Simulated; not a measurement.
## How far is this YPtS2 from the hull?

Method: DFT PBE, scalar-relativistic, plane waves, PAW. All cells share a 420 eV cutoff and Γ-centred k meshes spaced at most about 0.3 Å⁻¹ (about 0.25 or finer for metals, 2π included). No spin polarisation.

The zero of energy is the elements' standard structures at the same level; no fitted shifts are applied.

Temperature and zero-point effects are left out. Spin–orbit coupling, which can matter for Pt, is left out. In YPtS2 P-6m2 an odd number of electrons in the primitive cell allows no gap without spin; a larger cell or a magnetic state could open one. A magnetic state wasn't ruled out in cells without spin, among them YPtS2 P-6m2. The reference form of S is held partly by dispersion forces, which this level lacks.

The competitors are the elements and 10 reference phases of this chemical system (from databases or known types, among them PtS, PtS2, Y2Pt, Y2S3, Y3Pt, Y5S7, YPt, YPt2), relaxed at the same level; other known phases may be missing.

The candidate was reached from: ordered mixture on the cation sites of tungsten carbide.

```
CELL_PARAMETERS angstrom
3.72350 0.00000 0.00000
-1.86175 3.22464 0.00000
0.00000 0.00000 6.49972
ATOMIC_POSITIONS crystal
Y 0.00000 0.00000 0.50000
Pt 0.00000 0.00000 0.00000
S 0.33333 0.66667 0.24008
S 0.33333 0.66667 0.75992
```

**Question.** Where does it stand against these competitors?

**Answer.** Not stable. Its formation energy is -0.763 eV/atom. The lowest competing mixture at this composition is this:

```csv
phase,space group,source,share of atoms,ΔE_f (eV/atom)
Pt,-,element,0.1250,0.000
PtS,P4_2/mmc (No. 131),Materials Project,0.2500,-0.436
Y2S3,P2_1/m (No. 11),Materials Project,0.6250,-2.113
```

The mixture lies at -1.430 eV/atom, and the candidate lies 0.67 eV/atom above it. The candidate matches no cell in the subsets of the Crystallography Open Database and the Materials Project at hand. A phase this far over the hull is unlikely to be made.
